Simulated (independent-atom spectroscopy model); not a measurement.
Simulated ion backscattering from a thin film (Rutherford cross sections with L'Ecuyer screening, mean atomic weights, no energy loss or resonances); ideal resolution, and atoms about as light as the ion give no peak. Conditions: 0.3 MeV ¹H ions, scattering angle 170°.

Question: Which composition gives this spectrum?

| energy (keV) | relative intensity |
| --- | --- |
| 280.3 | 100.0 |
| 283.9 | 62.2 |
| 291.6 | 50.1 |

In this model the signal per atom, relative to the largest, is 0.222 for the peak at 280.3, 0.311 for the peak at 283.9, 1.00 for the peak at 291.6.

A. CeCoGe
B. CeCo₉Ge₄
C. Ce₂Co₃Ge₅
D. CeCoGe₂

Answer: B. Assignments: 280.3 Co, 283.9 Ge, 291.6 Ce. Intensity over signal per atom gives Co 100.0/0.222 ≈ 450, Ge 62.2/0.311 ≈ 200, Ce 50.1/1.00 ≈ 50, in the ratio 9 : 4 : 1.
